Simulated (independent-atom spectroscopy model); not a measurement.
# X-ray reflectivity of Ag / BaTiO₃ / Al / SrTiO₃ / MgO

Model calculation of the specular X-ray reflectivity by Parratt recursion with Névot-Croce roughness and Henke factors; no beam divergence or background; θ is the grazing angle of incidence, not 2θ. Photon energy 17479.3 eV; layers from the top.

```
 layer  density (g/cm³)  thickness (nm)  roughness of its top (nm)
    Ag             9.25            36.1                        0.8
BaTiO₃             5.73            5.75                       0.22
    Al             2.32            2.88                       0.15
SrTiO₃             4.79            6.69                       0.17
   MgO             3.58       substrate                       0.82
```

(θ (°), log₁₀ R): (0.060, -0.01), (0.070, -0.01), (0.080, -0.01), (0.090, -0.01), (0.100, -0.01), (0.110, -0.02), (0.120, -0.02), (0.130, -0.02), (0.140, -0.02), (0.150, -0.03), (0.160, -0.04), (0.170, -0.05), (0.180, -0.07), (0.190, -0.24), (0.200, -0.55), (0.210, -0.87), (0.220, -1.14), (0.230, -1.06), (0.240, -1.46), (0.250, -1.45), (0.260, -1.69), (0.270, -1.77), (0.280, -1.54), (0.290, -1.78), (0.300, -2.77), (0.310, -1.96), (0.320, -1.69), (0.330, -1.95), (0.340, -3.32), (0.350, -2.37), (0.360, -1.91), (0.370, -1.99), (0.380, -2.66), (0.390, -3.16), (0.400, -2.25), (0.410, -2.14), (0.420, -2.50), (0.430, -3.96), (0.440, -2.84), (0.450, -2.50)

The reflectivity stays below one half from 0.2° on. Away from its ends the grid shows 6 minima deeper than 0.02 in log₁₀ R, and log₁₀ R is -2.5 at 0.45°. Above the critical angle this step would barely resolve the fastest fringes.
